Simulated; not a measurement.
MgO in space group P3m1 (No. 156; Pearson symbol hP12) at seven volumes, PBEsol in a plane-wave PAW code, shape and atoms relaxed at each. One row is withheld.

| V (Å³/atom) | P (GPa) | gap on the k-mesh (eV) |
|---|---|---|
| 10.860 | 13.31 | 3.86 |
| 11.218 | 8.27 | 3.73 |
| 11.576 | ? | ? |
| 11.934 | 0.00 | 3.43 |
| 12.292 | -3.32 | 3.29 |
| 12.650 | -6.17 | 3.15 |
| 13.008 | -8.64 | 3.02 |

Question: Fit the shown pressures and predict the withheld one.

Answer: Third-order Birch–Murnaghan: P = (3/2)B₀(x^(7/2) − x^(5/2))[1 + (3/4)(B′ − 4)(x − 1)] with x = (V₀/V)^(2/3). Least squares on the six rows gives V₀ = 11.935 Å³/atom, B₀ = 118.3 GPa, B′ = 3.77. At V = 11.576, x = 1.0206 and P = 3.83 GPa. The run itself gave 3.84 GPa.

Question: Do the same for the gap.

Answer: A parabola in y = ln(V/V₀) gives E_g = 3.43 + (-4.7)y + (-1)y² eV; at y = -0.0305 that is 3.58 eV. The run gave 3.58 eV.

The first step of the workflow began from a Materials Project structure, measured or hypothetical; the Crystallography Open Database copy checked does not list it. It is not the phase usual at ambient conditions (space group No. 225). The PBEsol relaxation kept the symmetry of its start; its stability against distortions is not shown here.

Potentials: the later of the program's two PAW sets.
